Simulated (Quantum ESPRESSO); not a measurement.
## Band energies of GaAlP2

```xyz
4
Lattice="3.8607 0.0000 0.0000 0.0000 3.8607 0.0000 0.0000 0.0000 5.4467" Properties=species:S:1:pos:R:3 pbc="T T T"
Al     1.9304     1.9304     2.7233
P      0.0000     1.9304     1.3610
P      1.9304     0.0000     4.0857
Ga     0.0000     0.0000     0.0000
```

norm-conserving PBE (stringent potentials; Quantum ESPRESSO, 114 Ry, scalar-relativistic); path ΓXMΓZRAZ,XR,MA; energies in eV from the valence-band maximum.

```
k (1/Å)  point  band 13  band 14  band 15  band 16  band 17  band 18  band 19  band 20
-------  -----  -------  -------  -------  -------  -------  -------  -------  -------
0.00         Γ    -2.40    -2.40    -0.04     0.00     0.00     1.67     1.86     2.84
0.35              -3.52    -2.10    -2.01    -0.90    -0.15     2.16     3.48     4.30
0.81         X    -4.47    -3.12    -3.08    -1.04    -1.02     3.38     3.55     5.81
1.28              -4.88    -2.71    -2.67    -2.38    -2.29     2.48     2.66     3.06
1.63         M    -5.48    -2.41    -2.38    -2.38    -2.35     1.62     1.62     1.68
1.73              -5.40    -2.47    -2.46    -2.35    -2.34     1.60     1.78     1.86
2.05              -4.17    -3.20    -3.00    -1.89    -1.88     2.05     3.10     3.66
2.46              -2.98    -2.84    -1.47    -0.64    -0.63     2.90     3.14     3.58
2.78         Γ    -2.40    -2.40    -0.04     0.00     0.00     1.67     1.86     2.84
2.89              -2.36    -2.36    -0.31    -0.11    -0.11     1.62     2.09     3.06
3.35         Z    -2.88    -1.61    -1.61    -1.35    -1.35     2.30     2.68     3.92
3.76              -4.48    -1.47    -1.37    -1.34    -1.13     2.77     3.40     4.63
4.07              -5.69    -1.03    -1.01    -0.92    -0.92     1.86     2.84     4.58
4.17         R    -5.79    -0.98    -0.97    -0.90    -0.88     1.76     2.75     4.58
4.47              -5.57    -2.43    -2.24    -1.39    -1.35     3.07     3.83     4.24
4.88              -5.15    -3.57    -3.41    -2.90    -2.84     4.33     4.43     5.18
4.98         A    -5.16    -3.47    -3.26    -3.11    -3.11     4.50     4.50     5.15
5.27              -5.06    -3.63    -3.56    -2.08    -2.05     3.62     3.93     5.39
5.65              -4.27    -2.88    -2.74    -0.96    -0.85     3.42     4.01     5.12
5.94              -3.27    -1.94    -1.70    -1.34    -1.16     2.80     3.23     4.15
6.13         Z    -2.88    -1.61    -1.61    -1.35    -1.35     2.30     2.68     3.92
6.13         X    -4.47    -3.12    -3.08    -1.04    -1.02     3.38     3.55     5.81
6.23              -4.63    -2.92    -2.91    -1.03    -1.01     3.33     3.55     5.41
6.61              -5.73    -1.11    -1.06    -0.98    -0.91     1.94     2.87     4.59
6.71         R    -5.79    -0.98    -0.97    -0.90    -0.88     1.76     2.75     4.58
6.71         M    -5.48    -2.41    -2.38    -2.38    -2.35     1.62     1.62     1.68
6.90              -5.41    -2.71    -2.60    -2.60    -2.59     2.15     2.15     2.28
7.29         A    -5.16    -3.47    -3.26    -3.11    -3.11     4.50     4.50     5.15
```

The PBE gap is indirect, 1.60 eV, from Γ to 9 % of the way from M to Γ; the smallest direct gap is 1.67 eV. Another conduction extremum on the path lies within 0.02 eV, too close to call.

Spin-orbit splittings are left out.

Geometry relaxed with PBEsol.

The structure is a Materials Project entry; no match was found in the copy of COD used, and its stability was not checked.
